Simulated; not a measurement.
An input:

Input:
```yaml
crystal:
  lattice:
    - [1.7208671239, -5.1967224168, 0.0]
    - [1.7208671239, 5.1967224168, 0.0]
    - [0.0, 0.0, 4.281123934]
  atoms:
    - { symbol: Zr, position: [0.8587933434, 0.1412066566, 0.75] }
    - { symbol: Zr, position: [0.1412066566, 0.8587933434, 0.25] }
    - { symbol: Pt, position: [0.5922713467, 0.4077286533, 0.75] }
    - { symbol: Pt, position: [0.4077286533, 0.5922713467, 0.25] }
kpoints:
  mp_grid: { grid: [13, 13, 10] }
  band_path:
    path:
      - [[0.0, 0.0, 0.0], [-0.5, 0.5, 0.0], [-0.2774142043, 0.7225857957, 0.0]]  # Γ-Y-C_0
      - [[0.2774142043, 0.2774142043, 0.0], [0.0, 0.0, 0.0], [0.0, 0.0, 0.5], [0.2774142043, 0.2774142043, 0.5]]  # Σ_0-Γ-Z-A_0
      - [[-0.2774142043, 0.7225857957, 0.5], [-0.5, 0.5, 0.5], [-0.5, 0.5, 0.0]]  # E_0-T-Y
      - [[0.0, 0.0, 0.0], [0.0, 0.5, 0.0], [0.0, 0.5, 0.5], [0.0, 0.0, 0.5], [-0.5, 0.5, 0.5]]  # Γ-S-R-Z-T
    npoints: 10
hamiltonian:
  xc: r2scan
  pseudopotentials: { kind: paw }
scf:
  n_extra_bands: 8
  convergence: { dr2_threshold: 0.0000000001 }
  occupations: { method: gaussian, width: 0.1 }
checkpoint: { write: metal.run }
output:
  forces: true
  stress: true
  eigenvalues: true
  cutoff_correction: 700 eV
  dos:
    e_range: [-15.0, 12.0]
    de: 0.05
    nscf_kmesh: { grid: [19, 19, 15] }
    projected: { site_lists: { cell: [Pt, Zr] } }
```

Problem. How many symmetry operations and irreducible k-points will the run report?

Solution. 8 operations, 294 of 1690 k-points.

Problem. With a cutoff of 500 eV, how many plane waves at Γ?

Solution. 1943.

It took roughly 4 core-minutes on shared server cores.

Space group Cmcm. The first step of the workflow began from a Materials Project structure, measured or hypothetical; the Crystallography Open Database copy checked does not list it. COD files the formula under space group No. 221, so this cell is another polymorph or a model. Whether it is the stable phase at ambient conditions was not checked. Symmetry was held in the r²SCAN relaxation; whether a distortion lowers the energy is not shown. No spin polarisation was allowed. Spin–orbit coupling is left out wherever it is not named.

Potentials: the later of the program's two PAW sets.

The program is a plane-wave DFT code.
